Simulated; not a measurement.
A run. Input:

Input:
```yaml
crystal:
  lattice:
    - [0.0, 2.3995867776, 2.3995867776]
    - [2.3995867776, 0.0, 2.3995867776]
    - [2.3995867776, 2.3995867776, 0.0]
  atoms:
    - { symbol: Ni, position: [0.0, 0.0, 0.0] }
    - { symbol: Al, position: [0.5, 0.5, 0.5] }
kpoints:
  mp_grid: { grid: [26, 26, 26] }
hamiltonian:
  xc: pbesol
  pseudopotentials: { paw: { folder: ./paw }, kind: paw }
scf:
  occupations: { method: fermi_dirac, width: 0.1 }
elastic: { mode: relaxed_ion, stencil: two_point, amplitude: 0.005, f_tol: 0.0005 }
```

Output (shortened):

```
Pseudopotential: Ni, paw, valence charge 18
Pseudopotential: Al, paw, valence charge 3
Functional definition: PBEsol
Crystal: 2 atoms, lattice volume = 27.634 Å³
Basis set: ecut = 420 eV, 537 PW (Γ), exchange–correlation on 48×48×48 points (8 copies of the dense FFT grid, shifted against one another)
Bands: 15, of which v1, the nominal top of the filled ones, is band 11 counted from 1 (10 counted from 0)
Symmetry: 48 space group operations
Space group: Fm-3m (ITA 225), of the structure as read, at distance tolerance 3.0e-5 Å
k-points: 511 of 17576
SCF iter   1: F=—  HF=-6330.196521 eV  |F-HF|=—  |Δ(HF+E_count)|=         —  Δρ=1.32e-1  dr2=4.06e0  ethr=3.10e-3  ⟨swp⟩=4.6  Hψ=34558  notcnv=0
preconditioner: auto → none
SCF iter   2: F=—  HF=-6329.825121 eV  |F-HF|=—  |Δ(HF+E_count)|=   3.71e-1  Δρ=7.36e-2  dr2=1.54e0  ethr=3.10e-3  ⟨swp⟩=2.1  Hψ=14118  notcnv=0  defer=84
SCF iter   3: F=—  HF=-6329.554819 eV  |F-HF|=—  |Δ(HF+E_count)|=   2.70e-1  Δρ=2.46e-2  dr2=1.22e-1  ethr=3.10e-3  ⟨swp⟩=2.2  Hψ=10871  notcnv=0  defer=84
SCF iter   4: F=—  HF=-6329.538882 eV  |F-HF|=—  |Δ(HF+E_count)|=   1.59e-2  Δρ=5.90e-3  dr2=5.94e-3  ethr=5.81e-4  ⟨swp⟩=2.0  Hψ=13797  notcnv=0  defer=74
SCF iter   5: F=—  HF=-6329.539963 eV  |F-HF|=—  |Δ(HF+E_count)|=   1.08e-3  Δρ=4.18e-3  dr2=3.72e-3  ethr=2.83e-5  ⟨swp⟩=2.4  Hψ=10147  notcnv=0  defer=74
SCF iter   6: F=—  HF=-6329.539625 eV  |F-HF|=—  |Δ(HF+E_count)|=   3.38e-4  Δρ=2.09e-3  dr2=9.22e-4  ethr=1.77e-5  ⟨swp⟩=1.0  Hψ=7591  notcnv=0  defer=74
SCF iter   7: F=—  HF=-6329.539519 eV  |F-HF|=—  |Δ(HF+E_count)|=   1.06e-4  Δρ=5.06e-4  dr2=5.36e-5  ethr=4.39e-6  ⟨swp⟩=1.0  Hψ=7601  notcnv=0  defer=74
SCF iter   8: F=—  HF=-6329.539510 eV  |F-HF|=—  |Δ(HF+E_count)|=   9.59e-6  Δρ=5.16e-5  dr2=5.54e-7  ethr=2.55e-7  ⟨swp⟩=1.4  Hψ=7928  notcnv=0  defer=74
SCF iter  12: F=-6329.539501 eV  HF=-6329.539501 eV  |F-HF|=1.82e-12  |Δ(HF+E_count)|=  1.82e-12  Δρ=8.60e-9  dr2=1.57e-14  ethr=1.00e-12  ⟨swp⟩=4.7  Hψ=25691  notcnv=0
SCF 1 converged in 12 iterations: F = -6329.539501 eV  dr2 = 1.57e-14
Crystal: 2 atoms, lattice volume = 27.496 Å³
Basis set: ecut = 420 eV, 535 PW (Γ), exchange–correlation on 48×48×48 points (8 copies of the dense FFT grid, shifted against one another)
Symmetry: 16 space group operations
k-points: 1330 of 17576
iter 1 solved again at ethr=3.55e-7 eV; its pass at ethr=3.10e-3 eV (dr2=7.46e-5 eV) is discarded
SCF iter   1: F=—  HF=-6329.538891 eV  |F-HF|=—  |Δ(HF+E_count)|=         —  Δρ=5.78e-4  dr2=1.02e-4  ethr=3.55e-7  ⟨swp⟩=2.3  Hψ=119161  notcnv=0  defer=4
preconditioner: auto → none
SCF iter   2: F=—  HF=-6329.538863 eV  |F-HF|=—  |Δ(HF+E_count)|=   2.77e-5  Δρ=2.22e-4  dr2=1.40e-5  ethr=3.55e-7  ⟨swp⟩=1.3  Hψ=21923  notcnv=0  defer=4
SCF iter   3: F=—  HF=-6329.538855 eV  |F-HF|=—  |Δ(HF+E_count)|=   8.08e-6  Δρ=1.92e-5  dr2=5.42e-8  ethr=6.67e-8  ⟨swp⟩=2.1  Hψ=25198  notcnv=0  defer=4
SCF iter   4: F=—  HF=-6329.538841 eV  |F-HF|=—  |Δ(HF+E_count)|=   1.35e-5  Δρ=1.29e-5  dr2=2.55e-8  ethr=2.58e-10  ⟨swp⟩=2.0  Hψ=33848  notcnv=0  defer=4
SCF iter   5: F=—  HF=-6329.538841 eV  |F-HF|=—  |Δ(HF+E_count)|=   2.16e-9  Δρ=7.17e-7  dr2=6.61e-11  ethr=1.22e-10  ⟨swp⟩=2.1  Hψ=26052  notcnv=0  defer=4
SCF iter   6: F=—  HF=-6329.538841 eV  |F-HF|=—  |Δ(HF+E_count)|=  1.82e-12  Δρ=5.56e-8  dr2=4.83e-13  ethr=3.15e-13 (applied; sched 1.00e-12)  ⟨swp⟩=2.5  Hψ=33214  notcnv=0  defer=84
SCF iter   7: F=-6329.538841 eV  HF=-6329.538841 eV  |F-HF|=1.82e-12  |Δ(HF+E_count)|=  1.82e-12  Δρ=3.05e-9  dr2=1.49e-15  ethr=1.00e-12  ⟨swp⟩=4.0  Hψ=67542  notcnv=0
SCF 2 converged in 7 iterations: F = -6329.538841 eV  dr2 = 1.49e-15
Crystal: 2 atoms, lattice volume = 27.772 Å³
iter 1 solved again at ethr=1.17e-9 eV; its pass at ethr=3.10e-3 eV (dr2=2.45e-7 eV) is discarded
SCF iter   1: F=—  HF=-6329.539069 eV  |F-HF|=—  |Δ(HF+E_count)|=         —  Δρ=1.86e-4  dr2=2.41e-7  ethr=1.17e-9  ⟨swp⟩=2.1  Hψ=114185  notcnv=0  defer=3
preconditioner: auto → none
SCF iter   2: F=—  HF=-6329.539066 eV  |F-HF|=—  |Δ(HF+E_count)|=   3.43e-6  Δρ=9.29e-5  dr2=5.48e-8  ethr=1.15e-9  ⟨swp⟩=1.0  Hψ=19791  notcnv=0  defer=3
SCF iter   3: F=—  HF=-6329.539065 eV  |F-HF|=—  |Δ(HF+E_count)|=   2.91e-7  Δρ=3.74e-6  dr2=4.72e-10  ethr=2.61e-10  ⟨swp⟩=1.0  Hψ=19791  notcnv=0  defer=3
SCF iter   4: F=—  HF=-6329.539065 eV  |F-HF|=—  |Δ(HF+E_count)|=  4.02e-10  Δρ=4.26e-7  dr2=1.03e-11  ethr=2.25e-12  ⟨swp⟩=2.5  Hψ=30591  notcnv=0  defer=3
SCF iter   5: F=—  HF=-6329.539065 eV  |F-HF|=—  |Δ(HF+E_count)|=  6.37e-12  Δρ=4.07e-8  dr2=2.07e-13  ethr=4.90e-14 (applied; sched 1.00e-12)  ⟨swp⟩=2.4  Hψ=31053  notcnv=0  defer=158
SCF iter   6: F=-6329.539065 eV  HF=-6329.539065 eV  |F-HF|=2.73e-12  |Δ(HF+E_count)|=  3.64e-12  Δρ=9.42e-9  dr2=1.38e-14  ethr=1.00e-12  ⟨swp⟩=3.7  Hψ=56465  notcnv=0
SCF 3 converged in 6 iterations: F = -6329.539065 eV  dr2 = 1.38e-14
Crystal: 2 atoms, lattice volume = 27.634 Å³
Symmetry: 8 space group operations
k-points: 2471 of 17576
iter 1 solved again at ethr=3.60e-8 eV; its pass at ethr=3.10e-3 eV (dr2=7.57e-6 eV) is discarded
SCF iter   1: F=—  HF=-6329.539571 eV  |F-HF|=—  |Δ(HF+E_count)|=         —  Δρ=1.62e-4  dr2=4.35e-6  ethr=3.60e-8  ⟨swp⟩=3.0  Hψ=224774  notcnv=0  defer=1
preconditioner: auto → none
SCF iter   2: F=—  HF=-6329.539577 eV  |F-HF|=—  |Δ(HF+E_count)|=   6.37e-6  Δρ=7.74e-5  dr2=9.38e-7  ethr=2.07e-8  ⟨swp⟩=1.0  Hψ=36789  notcnv=0  defer=1
SCF iter   3: F=—  HF=-6329.539564 eV  |F-HF|=—  |Δ(HF+E_count)|=   1.37e-5  Δρ=4.56e-6  dr2=2.35e-9  ethr=4.47e-9  ⟨swp⟩=1.0  Hψ=36789  notcnv=0  defer=1
SCF iter   4: F=—  HF=-6329.539564 eV  |F-HF|=—  |Δ(HF+E_count)|=  7.57e-10  Δρ=6.37e-7  dr2=3.36e-11  ethr=1.12e-11  ⟨swp⟩=2.0  Hψ=61005  notcnv=0  defer=1
SCF iter   5: F=—  HF=-6329.539564 eV  |F-HF|=—  |Δ(HF+E_count)|=  1.64e-11  Δρ=1.69e-7  dr2=3.77e-12  ethr=1.60e-13 (applied; sched 1.00e-12)  ⟨swp⟩=2.6  Hψ=57111  notcnv=0  defer=251
SCF iter   6: F=-6329.539564 eV  HF=-6329.539564 eV  |F-HF|=1.82e-12  |Δ(HF+E_count)|=  9.09e-13  Δρ=1.58e-8  dr2=2.05e-14  ethr=1.00e-12  ⟨swp⟩=3.1  Hψ=145781  notcnv=0
SCF 4 converged in 6 iterations: F = -6329.539564 eV  dr2 = 2.05e-14
Crystal: 2 atoms, lattice volume = 27.634 Å³
iter 1 solved again at ethr=3.79e-11 eV; its pass at ethr=3.10e-3 eV (dr2=7.95e-9 eV) is discarded
SCF iter   1: F=—  HF=-6329.539567 eV  |F-HF|=—  |Δ(HF+E_count)|=         —  Δρ=6.78e-6  dr2=7.50e-9  ethr=3.79e-11  ⟨swp⟩=2.6  Hψ=217919  notcnv=0  defer=2
preconditioner: auto → none
SCF iter   2: F=—  HF=-6329.539564 eV  |F-HF|=—  |Δ(HF+E_count)|=   2.75e-6  Δρ=2.91e-6  dr2=1.47e-9  ethr=3.57e-11  ⟨swp⟩=1.0  Hψ=36793  notcnv=0  defer=2
SCF iter   3: F=—  HF=-6329.539564 eV  |F-HF|=—  |Δ(HF+E_count)|=  2.06e-10  Δρ=2.45e-7  dr2=6.88e-12  ethr=7.00e-12  ⟨swp⟩=1.0  Hψ=36847  notcnv=0  defer=2
SCF iter   4: F=—  HF=-6329.539564 eV  |F-HF|=—  |Δ(HF+E_count)|=  2.73e-12  Δρ=1.03e-7  dr2=1.89e-12  ethr=3.27e-14 (applied; sched 1.00e-12)  ⟨swp⟩=2.5  Hψ=62426  notcnv=0  defer=273
SCF iter   5: F=-6329.539564 eV  HF=-6329.539564 eV  |F-HF|=9.09e-13  |Δ(HF+E_count)|=  3.64e-12  Δρ=7.40e-9  dr2=5.57e-15  ethr=1.00e-12  ⟨swp⟩=3.0  Hψ=135461  notcnv=0
SCF 5 converged in 5 iterations: F = -6329.539564 eV  dr2 = 5.57e-15
SCF converged after 12 iterations
Free energy (F): -6329.539501 eV
Harris-Foulkes:  -6329.539501 eV  (|F-HF|=1.82e-12)
Internal energy: -6329.512101 eV  (E = F + TS)
E sigma→0 (E₀):  -6329.525801 eV
Entropy (-TS):   -0.027400 eV (-13.700 meV/atom)
Fermi energy:    11.339926 eV
--- Per-component energies (eV) ---
  E_band       = -383.565381
  E_kinetic    = 367.391788
  E_local      = -3924.675831  (includes V_loc(G=0)·N_el)
  E_nonlocal   = -102.212685
  E_hartree    = 2031.108391
  E_xc         = -149.560382
  E_vxc        = -174.674193  (∫ρ·V_xc dr)
  E_paw        = -2084.741417  (= ΣΔE_a)
  E_vpaw       = -611.612208  (= ΣTr[D̂ρ^β])
  E_aug_tail   = 0.000977  (compensation charges beyond the density's cutoff)
  E_ewald      = -2467.039370
  E_core_change = 0.216428  (= ΣΔE_core)
  E_smearing   = -0.027400  (= −TS)
  E_closure    = 0.000000  (closes the sum)
  Σ components = -6329.539501   (vs F -6329.539501, Δ=0.00e0)
  [band-id]    e_kinetic+e_local+e_nonlocal+2·e_hartree+e_vxc+e_vpaw+e_augmentation_tail = -383.565370   (vs E_band -383.565381, Δ=1.11e-5)
--- Forces (eV/Å), atoms counted from 1 ---
  atom   1  Ni     0.00000000     0.00000000     0.00000000
  atom   2  Al     0.00000000     0.00000000     0.00000000
  max |Σ_I F_I| component: 0.0 eV/Å
--- Stress (GPa, compression-positive) ---
        0.117627       0.000000       0.000000
        0.000000       0.117627       0.000000
        0.000000       0.000000       0.117627
  P = ⅓ Tr σ = 0.1176 GPa (1.176 kbar)
--- Band table (eV; the first three rows and the last of 511) ---
  k-point 0: bands = ["-91.3956", "-51.9684", "-51.9684", "-51.9684", "1.3256", "9.2058", "9.2058", "9.2058", "9.2658", "9.2658", "18.2430", "18.2430", "18.2430", "21.9449", "21.9449"]
  k-point 1: bands = ["-91.3956", "-51.9685", "-51.9684", "-51.9684", "1.3550", "9.1953", "9.2105", "9.2105", "9.2622", "9.2622", "18.0044", "18.2287", "18.2287", "21.7460", "22.0000"]
  k-point 2: bands = ["-91.3956", "-51.9687", "-51.9684", "-51.9684", "1.4432", "9.1636", "9.2104", "9.2104", "9.2660", "9.2660", "17.3804", "18.1894", "18.1894", "21.4850", "22.1555"]
  k-point 510: bands = ["-91.3953", "-51.9721", "-51.9717", "-51.9706", "6.8681", "8.0344", "8.1086", "8.7687", "10.0712", "10.6863", "10.9486", "11.2593", "12.1829", "22.0298", "22.1337"]
--- Elastic constants: 2 strain directions × 2 members + reference (group order 48) ---
  dense FFT box of the reference and of every strained cell: 24×24×24
  strains applied: 11, 23; error gains: componentwise 1.00 (the most a stress slope's error grows in a printed constant), spectral 1.73 (1 for all six strains …
  C = ∂σ_k/∂η_j (tension-positive GPa; Voigt order 11 22 33 23 13 12):
       253.909     55.174     55.174      0.000      0.000      0.000
        55.174    253.909     55.174      0.000      0.000      0.000
        55.174     55.174    253.909      0.000      0.000      0.000
         0.000      0.000      0.000    -29.324      0.000      0.000
         0.000      0.000      0.000      0.000    -29.324      0.000
         0.000      0.000      0.000      0.000      0.000    -29.324
  reference stress σ⁰ (GPa):     -0.118     -0.118     -0.118      0.000      0.000      0.000
  C* (energy form; C + prestress term) asymmetry max|C*_kj − C*_jk| = 3.553e-14 GPa — a small one proves nothing (zero by symmetry where the batch's group is …
  moduli (Voigt/Reuss/Hill, GPa): K = 121.42/121.42/121.42   G = 22.15/-60.84/-19.34   E = -61.29   ν = 0.584
  mechanically stable: NO (min eigenvalue of sym C = -29.32 GPa)
  where every solve meets its electron count the energy-path curvature estimates C_jj along a normal strain and C_jj − ¼(σ⁰_aa + σ⁰_bb) along a shear (ab), of …
  strain η (Voigt 11):  stress-route row diagonal C_11 = 253.91 GPa, energy-path curvature d²(F+E_count+ΔE)/dδ²/Ω₀ = 253.87 GPa
         δ    σ_11 (GPa)             F (eV)   n_scf  n_hpsi   n_pw
    -5.000e-3      -1.4270       -6329.5388414       7  348212    552   relax 0 steps, max|allowed force component| 0.0 eV/Å
     5.000e-3       1.1121       -6329.5390654       6  293164    556   relax 0 steps, max|allowed force component| 0.0 eV/Å
  strain η (Voigt 23):  stress-route row diagonal C_44 = -29.32 GPa, energy-path curvature d²(F+E_count+ΔE)/dδ²/Ω₀ = -29.27 GPa
         δ    σ_23 (GPa)             F (eV)   n_scf  n_hpsi   n_pw
    -5.000e-3       0.1466       -6329.5395638       6  601791    554   relax 0 steps, max|allowed force component| 0.0 eV/Å
     5.000e-3      -0.1466       -6329.5395638       5  528990    554   relax 0 steps, max|allowed force component| 0.0 eV/Å
```

Cost: around 6 core-minutes (rough) on shared cores.

The start of the workflow was typed in or built on a structure type; neither database checked (COD, Materials Project) lists it. It is not the phase usual at ambient conditions (space group No. 221). The PBEsol relaxation kept the symmetry of its start. At this level the phase is mechanically unstable. The run is not spin-polarised. As this level gives no gap, shear constants depend on the k-mesh and smearing (Fermi–Dirac, 0.1 eV here).

Potentials: the earlier of the program's two PAW sets. The files were generated under PBE; for other functionals the program regenerates the frozen cores, and for LDA and PBEsol the local potential too.

The program is a plane-wave DFT code.
